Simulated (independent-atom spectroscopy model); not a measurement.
Simulated: refractive index n = 1 − δ + i β from Henke atomic scattering factors, independent atoms; the tables cover 30 eV to 30 keV.

The intended calculation: VO₂, density 4.57 g/cm³, photon energy 2293.2 eV.

Problem. This was typed. What does the program do?

```yaml
formula: V2O
density: 4.57   # g/cm3
photon_energy: 2293.2   # eV
```

Solution. It runs and returns δ = 1.636e-04, β = 1.425e-05. The atom counts were typed in reverse order, V₂O for VO₂. The sound input gives δ = 1.703e-04 and β = 1.284e-05.
